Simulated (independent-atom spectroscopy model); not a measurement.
Computed as the mass-weighted sum of elemental attenuation coefficients from the Elam tables. Densities come from database cells, mostly DFT-relaxed, and some compounds are hypothetical. Photon energy 40 keV.

**Question.** Which material comes closest to a target of 9.4 for μ/ρ (cm²/g)?
A. VAgP₂S₆ (2.972 g/cm³)
B. YGa₄Ni (7.017 g/cm³)
C. LiVP₃O₉ (2.926 g/cm³)
D. RbCaBr₃ (3.553 g/cm³)
E. YMn₃Se₂ClO₈ (4.011 g/cm³)
F. TlW₆O₁₈ (7.32 g/cm³)

**Answer.** F. The values are LiVP₃O₉ 0.8122; YMn₃Se₂ClO₈ 4.652; VAgP₂S₆ 5.375; YGa₄Ni 6.596; RbCaBr₃ 7.517; TlW₆O₁₈ 9.197.
